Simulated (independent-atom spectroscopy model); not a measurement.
Line intensities are computed for a thin foil, without absorption or detector efficiency. Only a fixed set of main lines is modelled (Kα, Kβ; from Sc Lℓ, Lη, Lα, Lβ1-4,6,15, Lγ1-3; from Gd Mα and Mβ, which are rough), and Siegbahn partners within 80 eV are merged at their weighted mean. Lines under 0.5 % are left out. Conditions: 300 keV beam, spectrum up to 20 keV.

Question: Every element of the compound shows at least one peak. Which elements are present, and in what ratio?

```tsv
energy (keV)	relative intensity
0.392	67.3
0.884	5.6
0.907	2.0
1.012	100.0
1.035	38.9
1.107	5.2
3.188	2.1
3.437	0.70
3.604	55.7
3.844	24.4
3.915	9.4
4.101	7.0
4.349	3.1
4.600	1.9
8.631	99.5
9.572	13.6
```

In this model the signal per atom, relative to the largest, is 0.403 for the peak at 0.392, 0.897 for the peak at 1.012, 1.00 for the peak at 3.604.

Answer: Zn₂SbN₃. Assignments: 0.392 N Kα1,2, 0.884 Zn Lℓ, 0.907 Zn Lη, 1.012 Zn Lα1,2, 1.035 Zn Lβ1, 1.107 Zn Lβ3,4, 3.188 Sb Lℓ, 3.437 Sb Lη, 3.604 Sb Lα1,2, 3.844 Sb Lβ1, 3.915 Sb Lβ3,4, 4.101 Sb Lβ2,15, 4.349 Sb Lγ1, 4.600 Sb Lγ2,3, 8.631 Zn Kα1,2, 9.572 Zn Kβ1,3. Intensity over signal per atom gives N 67.3/0.403 ≈ 170, Zn 100.0/0.897 ≈ 110, Sb 55.7/1.00 ≈ 56, in the ratio 3 : 2 : 1.
